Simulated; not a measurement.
## Swapping elements in the structure of SiO2

The calculation used DFT r2SCAN, scalar-relativistic, plane waves, PAW. (500 eV cutoff, 6×6×6 k-mesh, Gaussian smearing of 0.02 eV, no spin polarisation)

Reference structure (relaxed):

Space group I4/mmm (No. 139). a = 8.939 Å, b = 8.939 Å, c = 5.231 Å, α = 90.00°, β = 90.00°, γ = 90.00°
```csv
atom,site,symmetry,x,y,z
Si,8h,m.2m,0.6770,0.6770,0.5000
O,8f,..2/m,0.7500,0.7500,0.7500
O,8i,m2m.,0.7088,0.5000,0.5000
```

Each substitution replaces an element on all its sites; cell and atoms are then relaxed within the symmetry of the start. The crystals needn't be the stable forms of their compositions. Mesh and smearing follow each crystal's size and gap, and all runs are without spin polarisation.

(1) Give the relaxed structure after Si→Zr.

(2) Give the relaxed structure after Si→Ti.

## Answers

(1)
Space group I4/mmm (No. 139). a = 10.921 Å, b = 10.921 Å, c = 6.427 Å, α = 90.00°, β = 90.00°, γ = 90.00°
```json
{"atom": "Zr", "site": "8h", "symmetry": "m.2m", "x": "0.6774", "y": "0.6774", "z": "0.5000"}
{"atom": "O", "site": "8f", "symmetry": "..2/m", "x": "0.7500", "y": "0.7500", "z": "0.7500"}
{"atom": "O", "site": "8i", "symmetry": "m2m.", "x": "0.7041", "y": "0.5000", "z": "0.5000"}
```
The structure is tetragonal, space group I4/mmm (No. 139). Conventional cell: a = 10.921 Å, b = 10.921 Å, c = 6.427 Å, α = 90.00°, β = 90.00°, γ = 90.00°. Zr (site symmetry m2m) has 4 O at 1.96 Å as nearest neighbours. O (site symmetry 2/m) has 2 Zr at 1.96 Å as nearest neighbours. O (site symmetry m2m) is surrounded by 2 Zr at 1.96 Å.

(2)
Space group I4/mmm (No. 139). a = 10.068 Å, b = 10.068 Å, c = 5.925 Å, α = 90.00°, β = 90.00°, γ = 90.00°
```tsv
atom	site	symmetry	x	y	z
Ti	8h	m.2m	0.6773	0.6773	0.5000
O	8f	..2/m	0.7500	0.7500	0.7500
O	8i	m2m.	0.7055	0.5000	0.5000
```
It takes space group I4/mmm (No. 139, tetragonal). Conventional cell: a = 10.068 Å, b = 10.068 Å, c = 5.925 Å, α = 90.00°, β = 90.00°, γ = 90.00°. Ti (site symmetry m2m) has 4 O at 1.81 Å as nearest neighbours. Around O (site symmetry 2/m) lie 2 Ti at 1.81 Å. Around O (site symmetry m2m) lie 2 Ti at 1.81 Å.

Cost: 5 of the runs behind this (inputs of 12 atoms) took 40 s to 1.8 min of wall time each (median 48 s), on 2 threads of Intel Xeon 6975P-C (Granite Rapids). Launch command: `dft run input.yaml --threads 2 --pin off --max-ram 5120MiB --backend cpu --events-out ev --progress --plain --runs-dir out`. The hosts were shared, and the program was a development build.
